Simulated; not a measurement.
Task: CaI2 (CdI2 type, P-3m1) is relaxed with PBE (plane waves, PAW). What lattice parameters of the conventional cell result?

Result: a = 4.544 Å, c = 7.871 Å.

Task: Give the free coordinates with the occupied sites.

Result: In one choice of origin and axes:

| atom | site | symmetry | x | y | z |
|---|---|---|---|---|---|
| Ca | 1a | -3m. | 0.0000 | 0.0000 | 0.0000 |
| I | 2d | 3m. | 0.3333 | 0.6667 | 0.2240 |

Task: Is it a metal or does it have a gap at this level?

Result: A gap of 3.90 eV, indirect.

The workflow started from an entry of the Crystallography Open Database (COD). Whether it is the stable phase at ambient conditions was not checked. The PBE relaxation kept the symmetry of its start; whether a distortion lowers the energy is not shown. The volume lies over 15 % above that of the usual cell of this phase: another minimum, or an error of the functional. A crystal of weakly bound layers computed without a dispersion correction: the cell and the soft elastic constants depend strongly on that. Scalar-relativistic: spin–orbit coupling is off unless named, which matters more the heavier the elements.

Potentials: the later of the program's two PAW sets.
